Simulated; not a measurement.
Field gradients of SnO from run to run

Cell of run 1: a computed structure from the Materials Project (it need not be an observed phase), taken as it stands.

```
Sn O
1.0
     3.81370    0.00000    0.00000
     0.00000    3.81370    0.00000
     0.00000    0.00000    4.88691
Sn O
2 2
Direct
  0.00000 0.50000 0.23537
  0.50000 0.00000 0.76463
  0.50000 0.50000 0.00000
  0.00000 0.00000 0.00000
```

Sites (sets of like atoms) are named by element and the number of their first atom in this list.

Relaxed positions (PBE, cell held):

```
CELL_PARAMETERS angstrom
3.81370 0.00000 0.00000
0.00000 3.81370 0.00000
0.00000 0.00000 4.88691
ATOMIC_POSITIONS crystal
Sn 0.00000 0.50000 0.23930
Sn 0.50000 0.00000 0.76070
O 0.50000 0.50000 0.00000
O 0.00000 0.00000 0.00000
```

All runs are DFT with the program (plane waves and PAW, scalar-relativistic unless spin–orbit coupling is named, Γ-centred meshes, Fermi–Dirac smearing where given) in this cell.

Run 1: PBE, atoms as given; 420 eV, 9×9×7 k-points, smearing 0.01 eV.
Run 2: r2SCAN, atoms as given; 500 eV, 9×9×7 k-points, smearing 0.01 eV.
Run 3: PBE, atoms relaxed; 420 eV, 9×9×7 k-points, smearing 0.01 eV.
Run 4: r2SCAN, at the relaxed atoms; 500 eV, 9×9×7 k-points, smearing 0.01 eV.
Run 5: r2SCAN, atoms relaxed; 500 eV, 9×9×7 k-points, smearing 0.01 eV.

```tsv
run	Sn V_zz (η)	O V_zz (η)
1	-17.46 (0.00)	0.074 (0.00)
2	-18.85 (0.00)	0.12 (0.00)
3	-17.60 (0.00)	0.48 (0.00)
4	?	?
5	-18.81 (0.00)	-0.023 (0.00)
```

V_zz in 10²¹ V/m².

Q: Estimate the row of run 4.

A: Sn: -18.96 (0.00); O: 0.54 (0.00). It lies nearest to run 2, from whose tensors on these sites it differs by 0.42 at most (largest principal value of the difference, on O). Taken one at a time, the functional (r2SCAN with its higher cutoff) moves the tensors on these sites by up to 1.39 (largest principal value of the change, on Sn), the positions of the atoms (as given or relaxed) by 0.56 (O).

Without spin–orbit coupling (the program notes it for Sn) the gradients can shift by some per cent, and by up to a factor of two, as the program warns. With these PAW files V_zz is typically within 2 to 3 % of all-electron values, but misses above 10 % occur on Sn. In runs 1, 2, 3, 4, 5 the gap is small for the k-mesh or the smearing, and small gradients can still move by 0.1 × 10²¹ V/m² or more. In runs 1, 4 the atoms aren't at the calculated equilibrium (largest force 0.37, 0.51 eV/Å).

Run times: 5 timed runs behind this (inputs of 4 atoms) took 16 to 97 s of wall time each (median 36 s), on one thread of Arm Neoverse N1. Launch command: `dft run input.yaml --threads 1 --pin off --max-ram 3072MiB --backend cpu --events-out ev --progress --plain --runs-dir out`. The hosts were shared, so the times are rough. The program was a development build.
